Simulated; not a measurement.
# ScAl under pressure

Method: DFT PBE, scalar-relativistic, plane waves, PAW. Settings: No spin polarisation. Phonons by linear response, acoustic sum rule imposed.

Equilibrium structure at this level:
```cif
data_structure
_symmetry_space_group_name_H-M 'Pm-3m'
_symmetry_Int_Tables_number 221
_cell_length_a 3.3827
_cell_length_b 3.3827
_cell_length_c 3.3827
_cell_angle_alpha 90.000
_cell_angle_beta 90.000
_cell_angle_gamma 90.000
_cell_volume 38.71
loop_
_atom_site_label
_atom_site_type_symbol
_atom_site_symmetry_multiplicity
_atom_site_Wyckoff_symbol
_atom_site_fract_x
_atom_site_fract_y
_atom_site_fract_z
_atom_site_occupancy
Sc1 Sc 1 b 0.50000 0.50000 0.50000 1
Al1 Al 1 a 0.00000 0.00000 0.00000 1
```

In a metal, frequencies and elastic constants depend on the k mesh and the smearing, soft modes and shear constants most.

Problem. The cell is relaxed again at 5 and 15 GPa. How do volume, gap and optical modes at Γ (cm⁻¹, counted from the lowest optical one; a degenerate one stands once) change?

Solution.
```tsv
	0 GPa	5 GPa	15 GPa
V/V0	1.000	0.942	0.862
gap (eV)	0.00	0.00	0.00
mode 1	278	306	348
```

Run times: 3 timed runs behind this (PBE phonon) needed 7.5 to 25 s of wall time each, on one thread of AMD EPYC 9R45 (Zen 5) or Arm Neoverse V1. Launch command: `dft run input.yaml --threads 1 --pin off --max-ram 3072MiB --backend cpu --events-out ev --progress --plain --runs-dir out`. The hosts were shared, so the times are rough. The program was a development build.
